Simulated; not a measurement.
A run. Input:

Input:
```yaml
crystal:
  lattice:
    - [-1.4265026432, 1.4265026432, 2.4695332513]
    - [1.4265026432, -1.4265026432, 2.4695332513]
    - [1.4265026432, 1.4265026432, -2.4695332513]
  atoms:
    - { symbol: Ga, position: [0.7562189526, 0.7562189526, 0.0] }
    - { symbol: N, position: [0.3587810474, 0.3587810474, 0.0] }
kpoints:
  mp_grid: { grid: [13, 13, 13] }
  band_path:
    path:
      - [[0.0, 0.0, 0.0], [0.0, 0.0, 0.5], [0.25, 0.25, 0.25], [0.0, 0.5, 0.0], [0.0, 0.0, 0.0], [0.5, 0.5, -0.5], [0.3334171627, 0.6665828373, -0.3334171627]]  # Γ-X-P-N-Γ-M-S
      - [[-0.3334171627, 0.3334171627, 0.3334171627], [0.0, 0.0, 0.0]]  # S_0-Γ
      - [[0.0, 0.0, 0.5], [-0.1668343253, 0.1668343253, 0.5]]  # X-R
      - [[0.5, 0.5, -0.1668343253], [0.5, 0.5, -0.5]]  # G-M
      - [VBM, CBM]
    npoints: 12
hamiltonian:
  xc: r2scan
  pseudopotentials: { paw: { folder: ./paw }, kind: paw }
scf:
  n_extra_bands: 8
  convergence: { dr2_threshold: 0.0000000001 }
  occupations: { method: fixed }
checkpoint: { write: static.run }
output:
  forces: true
  stress: true
  eigenvalues: true
  cutoff_correction: 700 eV
  dos:
    e_range: [-15.0, 12.0]
    de: 0.05
    nscf_kmesh: { grid: [20, 20, 20] }
    projected: { site_lists: { cell: [Ga, N] } }
```

Output (shortened):

```
Pseudopotential: Ga, paw, valence charge 13
Pseudopotential: N, paw, valence charge 5
Functional definition: r2SCAN
Crystal: 2 atoms, lattice volume = 20.101 Å³
Basis set: ecut = 500 eV, 501 PW (Γ), exchange–correlation on 96×96×96 points (64 copies of the dense FFT grid, shifted against one another)
Bands: 17, of which v1, the nominal top of the filled ones, is band 9 counted from 1 (8 counted from 0)
Symmetry: 8 space group operations
Space group: I4mm (ITA 107), of the structure as read, at distance tolerance 2.7e-5 Å
k-points: 196 of 2197 (time reversal used)
SCF iter   1: F=—  HF=-4175.846460 eV  |F-HF|=—  |Δ(HF+E_count)|=         —  Δρ=1.23e-1  dr2=2.15e0  dr2_τ=2.54e-1  ethr=3.10e-3  ⟨swp⟩=4.0  Hψ=13129  notcnv=0  defer=1126
preconditioner: auto → none
SCF iter   2: F=—  HF=-4175.533897 eV  |F-HF|=—  |Δ(HF+E_count)|=   3.13e-1  Δρ=5.61e-2  dr2=2.67e-1  dr2_τ=7.46e-2  ethr=3.10e-3  ⟨swp⟩=2.0  Hψ=6861  notcnv=0  defer=1001
SCF iter   3: F=—  HF=-4175.525211 eV  |F-HF|=—  |Δ(HF+E_count)|=   8.69e-3  Δρ=2.22e-2  dr2=4.96e-2  dr2_τ=4.93e-3  ethr=1.48e-3  ⟨swp⟩=2.3  Hψ=3923  notcnv=0  defer=1157
SCF iter   4: F=—  HF=-4175.524780 eV  |F-HF|=—  |Δ(HF+E_count)|=   4.31e-4  Δρ=5.92e-3  dr2=3.43e-3  dr2_τ=1.46e-4  ethr=2.75e-4  ⟨swp⟩=3.0  Hψ=5583  notcnv=0  defer=1173
SCF iter   5: F=—  HF=-4175.522942 eV  |F-HF|=—  |Δ(HF+E_count)|=   1.84e-3  Δρ=8.29e-4  dr2=1.07e-4  dr2_τ=6.80e-6  ethr=1.91e-5  ⟨swp⟩=2.0  Hψ=4935  notcnv=0  defer=1174
SCF iter   6: F=—  HF=-4175.522932 eV  |F-HF|=—  |Δ(HF+E_count)|=   1.04e-5  Δρ=2.92e-4  dr2=1.69e-5  dr2_τ=6.00e-7  ethr=5.92e-7  ⟨swp⟩=2.2  Hψ=4034  notcnv=0  defer=1151
SCF iter   7: F=—  HF=-4175.522930 eV  |F-HF|=—  |Δ(HF+E_count)|=   2.13e-6  Δρ=6.72e-5  dr2=8.71e-7  dr2_τ=8.59e-9  ethr=9.36e-8  ⟨swp⟩=2.0  Hψ=3421  notcnv=0  defer=561
SCF iter   8: F=—  HF=-4175.522929 eV  |F-HF|=—  |Δ(HF+E_count)|=   6.00e-7  Δρ=9.51e-6  dr2=1.79e-8  dr2_τ=2.88e-10  ethr=4.84e-9  ⟨swp⟩=2.1  Hψ=3638  notcnv=0  defer=560
SCF iter   9: F=-4175.522929 eV  HF=-4175.522929 eV  |F-HF|=7.28e-12  |Δ(HF+E_count)|=   2.77e-9  Δρ=3.39e-7  dr2=2.12e-11  dr2_τ=2.23e-13  ethr=1.00e-12  ⟨swp⟩=8.2  Hψ=18329  notcnv=0
SCF 1 converged in 9 iterations: F = -4175.522929 eV  dr2 = 2.12e-11
NSCF: frozen V_eff on 30 k-points
NSCF: frozen V_eff on 30 k-points
NSCF: frozen V_eff on 30 k-points
NSCF: frozen V_eff on 30 k-points
NSCF: frozen V_eff on 7 k-points
NSCF: frozen V_eff on 11 k-points
NSCF: frozen V_eff on 19 k-points
NSCF: frozen V_eff on 6 k-points
NSCF: frozen V_eff on 10 k-points
NSCF: frozen V_eff on 10 k-points
NSCF: frozen V_eff on 8 k-points
NSCF: frozen V_eff on 10 k-points
NSCF: frozen V_eff on 2 k-points
NSCF: frozen V_eff on 6 k-points
NSCF: frozen V_eff on 4 k-points
NSCF: frozen V_eff on 125 k-points
NSCF: frozen V_eff on 641 k-points
SCF converged after 9 iterations
Free energy (F): -4175.522929 eV
Harris-Foulkes:  -4175.522929 eV  (|F-HF|=7.28e-12)
Internal energy: -4175.522929 eV  (E = F + TS)
E sigma→0 (E₀):  -4175.522929 eV
Estimated correction to a cutoff of 700 eV: -0.003055 eV
Fermi energy:    12.159872 eV
--- Per-component energies (eV) ---
  E_band       = 18.235598
  E_kinetic    = 241.036713
  E_local      = -1226.633679  (includes V_loc(G=0)·N_el)
  E_nonlocal   = -51.801735
  E_hartree    = 821.709056
  E_xc         = -115.747804
  E_vxc        = -139.687889  (∫ρ·V_xc dr)
  E_paw        = -2143.345543  (= ΣΔE_a)
  E_vpaw       = -455.544884  (= ΣTr[D̂ρ^β])
  E_aug_tail   = 0.000037  (compensation charges beyond the density's cutoff)
  E_vtau       = 7.448941  (kinetic-family band-sum trace: ∫τ·v_τ [+ j·A + Jᵃ·Aᵃ] dr)
  E_ewald      = -1700.057345
  E_core_change = -0.682630  (= ΣΔE_core)
  E_smearing   =  0.000000  (= −TS)
  E_closure    =  0.000000  (closes the sum)
  Σ components = -4175.522929   (vs F -4175.522929, Δ=0.00e0)
  [band-id]    e_kinetic+e_local+e_nonlocal+2·e_hartree+e_vxc+e_vpaw+e_augmentation_tail+e_vtau = 18.235617   (vs E_band 18.235598, Δ=1.94e-5)
--- Forces (eV/Å), atoms counted from 1 ---
  atom   1  Ga     0.00000000     0.00000000    -0.00016690
  atom   2  N      0.00000000     0.00000000     0.00016830
  max |Σ_I F_I| component: 1.40e-6 eV/Å
--- Stress (GPa, compression-positive) ---
        0.003293       0.000000       0.000000
        0.000000       0.003293       0.000000
        0.000000       0.000000      -0.011463
  P = ⅓ Tr σ = -0.0016 GPa (-0.016 kbar)
--- Band table (eV; the first three rows and the last of 196) ---
  k-point 0: bands = ["-5.8575", "-2.7438", "-2.6571", "-2.5407", "-2.5407", "-2.3838", "11.3800", "11.3800", "11.5492", "14.0328", "23.4386", "25.7411", "25.7411", "26.3593", "28.9803", "29.9132", "32.7561"]
  k-point 1: bands = ["-5.6963", "-2.7368", "-2.6398", "-2.5504", "-2.5282", "-2.4067", "10.5308", "11.1584", "11.4140", "15.0018", "23.3684", "24.2233", "25.7458", "26.7973", "29.3784", "30.5225", "31.9542"]
  k-point 2: bands = ["-5.2545", "-2.7053", "-2.6127", "-2.5538", "-2.4851", "-2.4532", "9.2081", "10.5727", "11.0416", "16.5708", "22.3155", "23.3535", "24.6847", "27.2758", "27.9536", "33.3211", "33.6077"]
  k-point 195: bands = ["-4.6741", "-2.7249", "-2.3675", "-2.3658", "-2.3500", "-0.9534", "4.1462", "9.2412", "9.8787", "15.3623", "22.0592", "22.8042", "28.1619", "28.3531", "38.1369", "40.5338", "40.9165"]
```

Cost: roughly 50 core-seconds on shared cores.

The first step of the workflow began from a Materials Project structure, measured or hypothetical; the Crystallography Open Database copy checked does not list it. It is not the phase usual at ambient conditions (space group No. 186, 216). Symmetry was held in the r²SCAN relaxation; of distortions, only those at the zone centre were tested. Spin–orbit coupling is left out wherever it is not named.

Potentials: the earlier of the program's two PAW sets. The files were generated under PBE; for other functionals the program regenerates the frozen cores, and for LDA and PBEsol the local potential too.

The program is a plane-wave DFT code.
